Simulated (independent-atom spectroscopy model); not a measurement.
VSb₂: electron backscattering and penetration

Material: VSb₂, density 8.079 g/cm³ (from a cell in the Crystallography Open Database). Monte Carlo simulation with 6000 electron tracks, free-atom Dirac elastic cross sections and the Joy-Luo stopping power; no straggling, secondaries or channelling.

Beam tilt 0° from the normal.

```
beam (keV)  backscatter coefficient  mean exit energy / beam energy  depth holding 99 % of tracks (nm)  median deposition depth (nm)  radius holding 90 % of exits (nm)
         2                     0.37                            0.72                                 38                            11                                 17
        10                     0.38                            0.72                                390                           120                                210
        15                     0.37                            0.73                                750                           220                                400
```

Run: 1.1 s of CPU time on 1 thread of Intel(R) Xeon(R) Processor @ 2.60GHz (shared host), peak memory 0.87 GiB.
